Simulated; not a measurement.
Molecular dynamics on a 1×1×1 supercell (4 atoms) of CuScO2 (ordering on rocksalt), relaxed with r2SCAN. Forces come from PBE: constant energy and volume (NVE), velocities drawn at 1300 K, steps of 2 fs. Classical nuclei, no spin polarisation; a few dozen steps show the first response, not equilibrium. The structure comes from a prototype and may be hypothetical.

```yaml
crystal:
  lattice:
    - [1.5884614385, 0.9170986391, 4.9248750173]
    - [-1.5884614385, 0.9170986391, 4.9248750173]
    - [0.0, -1.8341972782, 4.9248750173]
  atoms:
    - { symbol: Cu, position: [1.0, 0.0, 0.0] }
    - { symbol: Sc, position: [0.5, 0.5, 0.5] }
    - { symbol: O, position: [0.2393922638, 0.2393922638, 0.2393922638] }
    - { symbol: O, position: [0.7606077362, 0.7606077362, 0.7606077362] }
kpoints:
  mp_grid: { grid: [6, 6, 6] }
hamiltonian:
  xc: pbe
scf:
  occupations: { method: fermi_dirac, width: 0.112 }
md:
  ensemble: nve
  temperature: 1300
  timestep: 2.0
  n_steps: 40
  initial_velocities: maxwell_boltzmann
  seed: 3282
```

Command: `dft run input.yaml --threads 4 --pin off --max-ram 3686MiB --backend cpu --events-out ev --progress --plain --runs-dir out`. It took 89 s on 4 threads of Arm Neoverse V1 (shared host); peak host memory 0.54 GiB.

```
step  t (fs)  T (K)  free energy F from step 0 (meV/atom)  kinetic energy (meV/atom)  largest force (eV/Å)
   0       0   1300                                   0.0                      126.0                  0.01
   1       2   1284                                   1.6                      124.4                  0.23
   2       4   1236                                   6.2                      119.8                  0.46
   3       6   1160                                  13.6                      112.5                  0.70
   4       8   1062                                  23.2                      102.9                  0.93
   5      10    948                                  34.3                       91.9                  1.16
   6      12    828                                  46.0                       80.3                  1.38
   7      14    714                                  57.1                       69.2                  1.58
   8      16    615                                  66.7                       59.6                  1.73
   9      18    541                                  74.0                       52.4                  1.84
  10      20    495                                  78.4                       48.0                  1.90
  11      22    478                                  80.0                       46.3                  1.90
  12      24    485                                  79.3                       47.1                  1.85
  13      26    509                                  76.9                       49.4                  1.76
  14      28    540                                  73.8                       52.4                  1.63
  15      30    570                                  70.9                       55.2                  1.49
  16      32    591                                  68.9                       57.3                  1.34
  17      34    599                                  68.1                       58.0                  1.18
  18      36    593                                  68.7                       57.5                  1.03
  19      38    575                                  70.4                       55.8                  1.01
  20      40    550                                  72.9                       53.3                  1.10
  21      42    522                                  75.6                       50.6                  1.18
  22      44    498                                  78.0                       48.2                  1.23
  23      46    482                                  79.6                       46.7                  1.29
  24      48    479                                  79.9                       46.4                  1.36
  25      50    490                                  78.8                       47.5                  1.38
  26      52    516                                  76.2                       50.1                  1.37
  27      54    556                                  72.4                       53.9                  1.30
  28      56    604                                  67.7                       58.6                  1.19
  29      58    658                                  62.5                       63.8                  1.21
  30      60    712                                  57.2                       69.0                  1.30
  31      62    762                                  52.3                       73.9                  1.38
  32      64    806                                  48.1                       78.1                  1.43
  33      66    840                                  44.7                       81.4                  1.46
  34      68    865                                  42.3                       83.9                  1.47
  35      70    883                                  40.6                       85.6                  1.47
  36      72    897                                  39.2                       87.0                  1.45
  37      74    913                                  37.7                       88.5                  1.61
  38      76    936                                  35.5                       90.7                  1.83
  39      78    969                                  32.3                       93.9                  1.99
  40      80   1014                                  27.9                       98.3                  2.06
```

The temperature starts at 1300 K, is lowest at step 11 (478 K, 22 fs) and ends at 1014 K. The atoms start on their lattice sites with kinetic energy alone, so much of it first passes into potential energy. The conserved energy stays within 0.37 meV an atom. 

Positions (Å) and forces (eV/Å) at step 40:
```
Cu   1.780   1.122   4.866     0.240   0.206   0.445
Sc  -0.194  -0.133   7.419     0.637  -1.033   0.289
O   -0.133  -0.146   3.533    -0.333  -0.404   0.829
O   -0.083  -0.296  11.387    -0.544   1.231  -1.564
```
